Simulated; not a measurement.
Relaxed Mg₂Ge (anti-fluorite):

```xyz
3
Lattice="0.0000 3.1819 3.1819 3.1819 0.0000 3.1819 3.1819 3.1819 0.0000" Properties=species:S:1:pos:R:3 pbc="T T T"
Ge     0.0000     0.0000     0.0000
Mg     1.5909     1.5909     1.5909
Mg     4.7728     4.7728     4.7728
```

In each cell atom 2 (Mg, nearest neighbour Ge at 2.756 Å; its periodic images, 4.5 Å or more away, move with it) moves by s·(0.707, 0.707, 0.000) (along Cartesian [110]), the rest being held.

Computed with PBEsol (plane waves to 420 eV, PAW, scalar-relativistic). k mesh 7×7×7 (Γ-centred), Fermi-Dirac smearing 0.05 eV. The energy includes the smearing's −TS. As the smearing reaches across the gap at some points, energies and forces of such displacements shift with the k mesh and the smearing. F∥ is the force on the atom along that direction. Mg2Ge was relaxed with its symmetry unable to fall. The zero of ΔE is the undisplaced structure.

Q: Predict the ΔE (meV/cell) and F∥ (eV/Å) at s (Å) = -0.830, -0.498, -0.332, -0.166, 0.166, 0.498.

A: 
```tsv
s (Å)	ΔE (meV/cell)	F∥ (eV/Å)
-0.830	1698	4.711
-0.498	548	2.349
-0.332	235	1.458
-0.166	57	0.697
0.166	57	-0.697
0.498	548	-2.349
```

(A displaced cell: forces are minus the slopes of the energy, force constants its curvatures, and phonons follow from these.)
